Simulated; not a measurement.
Cells of BeTe relaxed with PBEsol (plane waves to 420 eV, PAW, scalar-relativistic), each with a space-group label. One label is wrong.

**A**, labelled P6₄22 (No. 181)
```
CELL_PARAMETERS angstrom
      3.72633     0.00000     0.00000
     -1.86316     3.22709     0.00000
      0.00000     0.00000    10.38268
ATOMIC_POSITIONS crystal
  Be 0.50000 0.50000 0.66667
  Be 0.50000 0.00000 0.00000
  Be 0.00000 0.50000 0.33333
  Te 0.00000 0.00000 0.50000
  Te 0.00000 0.00000 0.83333
  Te 0.00000 0.00000 0.16667
```

**B**, labelled P4/mmm (No. 123)
```xyz
2
Lattice="3.6245 0.0000 0.0000 0.0000 3.6245 0.0000 0.0000 0.0000 3.0871" Properties=species:S:1:pos:R:3 pbc="T T T"
Be     1.8123     1.8123     1.5436
Te     0.0000     0.0000     1.5436
```

**C**, labelled Pmmm (No. 47)
```xyz
4
Lattice="3.4568 0.0000 0.0000 0.0000 3.4926 0.0000 0.0000 0.0000 6.3149" Properties=species:S:1:pos:R:3 pbc="T T T"
Be     1.7284     1.7463     5.1223
Be     1.7284     1.7463     1.1927
Te     0.0000     0.0000     0.0000
Te     1.7284     0.0000     3.1575
```

**D**, labelled F-43m (No. 216)
```xyz
4
Lattice="3.8054 0.0000 0.0000 -1.9027 3.2956 0.0000 0.0000 0.0000 5.9673" Properties=species:S:1:pos:R:3 pbc="T T T"
Te     0.0000     2.1971     1.4918
Te     1.9027     1.0985     4.4755
Be     0.0000     0.0000     0.0000
Be     0.0000     0.0000     2.9837
```

### Question
Which label is wrong, and what should it be (tolerance 0.01 Å)?

### Answer
D: its symmetry is P6₃/mmc (No. 194), hP4, NiAs type; a = 3.8054 Å, b = 3.8054 Å, c = 5.9673 Å, α = 90.00°, β = 90.00°, γ = 120.00°.

Each run could gain symmetry but not lose that of its start, so entries can be saddle points. All of these are generated cells (placed on structure types, drawn at random, substituted or restacked) that were not matched to a known phase here.

No spin polarisation in the result.
